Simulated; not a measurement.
A run. Input:

Input:
```yaml
crystal:
  lattice:
    - [0.0, 1.7800464601, 1.7800464601]
    - [1.7800464601, 0.0, 1.7800464601]
    - [1.7800464601, 1.7800464601, 0.0]
  atoms:
    - { symbol: Cu, position: [0.0, 0.0, 0.0] }
kpoints:
  mp_grid: { grid: [20, 20, 20] }
  band_path:
    path:
      - [[0.0, 0.0, 0.0], [0.5, 0.0, 0.5], [0.625, 0.25, 0.625]]  # Γ-X-U
      - [[0.375, 0.375, 0.75], [0.0, 0.0, 0.0], [0.5, 0.5, 0.5], [0.5, 0.25, 0.75], [0.5, 0.0, 0.5]]  # K-Γ-L-W-X
    npoints: 18
hamiltonian:
  xc: r2scan
  dispersion: d4
  pseudopotentials: { kind: paw }
scf:
  n_extra_bands: 8
  convergence: { dr2_threshold: 0.0000000001 }
  occupations: { method: gaussian, width: 0.1 }
checkpoint: { write: metal.run }
output:
  forces: true
  stress: true
  eigenvalues: true
  cutoff_correction: 700 eV
  dos:
    e_range: [-15.0, 12.0]
    de: 0.05
    nscf_kmesh: { grid: [30, 30, 30] }
    projected: { site_lists: { cell: [Cu] } }
```

Output (shortened):

```
Pseudopotential: Cu, paw, valence charge 19
Functional definition: r2SCAN
Crystal: 1 atoms, lattice volume = 11.280 Å³
Basis set: ecut = 500 eV, 283 PW (Γ), exchange–correlation on 80×80×80 points (64 copies of the dense FFT grid, shifted against one another)
Bands: 18, of which v1, the nominal top of the filled ones, is band 10 counted from 1 (9 counted from 0)
Symmetry: 48 space group operations
Space group: Fm-3m (ITA 225), of the structure as read, at distance tolerance 2.2e-5 Å
k-points: 256 of 8000
SCF iter   1: F=—  HF=-6631.457708 eV  |F-HF|=—  |Δ(HF+E_count)|=         —  Δρ=4.05e-2  dr2=1.01e-1  dr2_τ=7.21e-4  ethr=1.77e-3  ⟨swp⟩=5.1  Hψ=22947  notcnv=0  defer=88
preconditioner: auto → none
SCF iter   2: F=—  HF=-6631.467903 eV  |F-HF|=—  |Δ(HF+E_count)|=   1.02e-2  Δρ=3.84e-2  dr2=8.89e-2  dr2_τ=1.09e-3  ethr=5.31e-4  ⟨swp⟩=3.0  Hψ=9725  notcnv=0  defer=838
SCF iter   3: F=—  HF=-6631.439475 eV  |F-HF|=—  |Δ(HF+E_count)|=   2.84e-2  Δρ=5.55e-3  dr2=1.97e-3  dr2_τ=1.32e-5  ethr=4.68e-4  ⟨swp⟩=2.1  Hψ=6471  notcnv=0  defer=835
SCF iter   4: F=—  HF=-6631.439353 eV  |F-HF|=—  |Δ(HF+E_count)|=   1.22e-4  Δρ=2.60e-4  dr2=6.43e-6  dr2_τ=5.05e-7  ethr=1.04e-5  ⟨swp⟩=1.0  Hψ=4890  notcnv=0  defer=835
SCF iter   5: F=—  HF=-6631.439364 eV  |F-HF|=—  |Δ(HF+E_count)|=   1.14e-5  Δρ=1.47e-4  dr2=1.08e-6  dr2_τ=2.49e-8  ethr=3.38e-8  ⟨swp⟩=2.1  Hψ=5023  notcnv=0  defer=835
SCF iter   6: F=—  HF=-6631.439361 eV  |F-HF|=—  |Δ(HF+E_count)|=   3.24e-6  Δρ=4.85e-5  dr2=1.67e-7  dr2_τ=1.64e-9  ethr=5.69e-9  ⟨swp⟩=2.3  Hψ=6216  notcnv=0  defer=835
SCF iter   7: F=—  HF=-6631.439361 eV  |F-HF|=—  |Δ(HF+E_count)|=   3.80e-8  Δρ=5.48e-6  dr2=2.09e-9  dr2_τ=2.53e-11  ethr=8.78e-10  ⟨swp⟩=2.0  Hψ=5018  notcnv=0  defer=835
SCF iter   8: F=-6631.439361 eV  HF=-6631.439361 eV  |F-HF|=9.09e-13  |Δ(HF+E_count)|=  2.19e-10  Δρ=3.65e-7  dr2=1.15e-11  dr2_τ=4.57e-13  ethr=1.00e-12  ⟨swp⟩=7.3  Hψ=21672  notcnv=0
SCF 1 converged in 8 iterations: F = -6631.439361 eV  dr2 = 1.15e-11
NSCF: frozen V_eff on 110 k-points
NSCF: frozen V_eff on 752 k-points
SCF converged after 8 iterations
Free energy (F): -6631.439361 eV
Harris-Foulkes:  -6631.439361 eV  (|F-HF|=9.09e-13)
Internal energy: -6631.438152 eV  (E = F + TS)
E sigma→0 (E₀):  -6631.438757 eV
Entropy (-TS):   -0.001209 eV (-1.209 meV/atom)
Estimated correction to a cutoff of 700 eV: -0.000780 eV
Fermi energy:    17.541556 eV
--- Per-component energies (eV) ---
  E_band       = -369.605962
  E_kinetic    = 300.216766
  E_local      = -3975.949407  (includes V_loc(G=0)·N_el)
  E_nonlocal   = 395.233555
  E_hartree    = 1758.877930
  E_xc         = -84.070412
  E_vxc        = -125.085699  (∫ρ·V_xc dr)
  E_paw        = -1677.949893  (= ΣΔE_a)
  E_vpaw       = -490.787053  (= ΣTr[D̂ρ^β])
  E_aug_tail   = 0.000153  (compensation charges beyond the density's cutoff)
  E_vtau       = 9.009591  (kinetic-family band-sum trace: ∫τ·v_τ [+ j·A + Jᵃ·Aᵃ] dr)
  E_ewald      = -3347.294686
  E_disp       = -0.201050  (pairwise vdW)
  E_core_change = -0.301108  (= ΣΔE_core)
  E_smearing   = -0.001209  (= −TS)
  E_closure    = 0.000000  (closes the sum)
  Σ components = -6631.439361   (vs F -6631.439361, Δ=0.00e0)
  [band-id]    e_kinetic+e_local+e_nonlocal+2·e_hartree+e_vxc+e_vpaw+e_augmentation_tail+e_vtau = -369.606234   (vs E_band -369.605962, Δ=-2.73e-4)
--- Forces (eV/Å), atoms counted from 1 ---
  atom   1  Cu     0.00000000     0.00000000     0.00000000
  max |Σ_I F_I| component: 0.0 eV/Å
--- Stress (GPa, compression-positive) ---
       -0.001030       0.000000       0.000000
        0.000000      -0.001030       0.000000
        0.000000       0.000000      -0.001030
  P = ⅓ Tr σ = -0.0010 GPa (-0.010 kbar)
--- Band table (eV; the first three rows and the last of 256) ---
  k-point 0: bands = ["-98.9878", "-54.7372", "-54.7372", "-54.7372", "7.4682", "14.3108", "14.3108", "14.3108", "15.1941", "15.1941", "41.3335", "44.5388", "44.5388", "44.5388", "47.0900", "47.0900", "47.0900", "51.0381"]
  k-point 1: bands = ["-98.9874", "-54.7404", "-54.7376", "-54.7376", "7.5664", "14.2885", "14.3300", "14.3300", "15.1863", "15.1863", "40.8712", "43.1711", "44.2074", "44.2074", "47.5582", "47.5582", "48.3527", "51.5614"]
  k-point 2: bands = ["-98.9862", "-54.7498", "-54.7390", "-54.7390", "7.8584", "14.2268", "14.3812", "14.3812", "15.1689", "15.1689", "38.9042", "42.3110", "43.5742", "43.5742", "48.5675", "48.5675", "48.9790", "53.2946"]
  k-point 255: bands = ["-98.9648", "-54.8247", "-54.8247", "-54.7879", "13.0253", "13.7228", "13.7228", "15.1463", "16.0000", "24.1920", "24.1920", "26.3644", "27.3330", "47.5816", "47.5816", "48.9671", "54.0370", "67.6451"]
```

Cost: around 40 core-seconds (rough) on shared cores.

Symmetry was held in the r²SCAN+D4 relaxation. No spin polarisation was allowed. The pairwise dispersion correction was not fitted to metals.

Potentials: the later of the program's two PAW sets.

The program is a plane-wave DFT code.
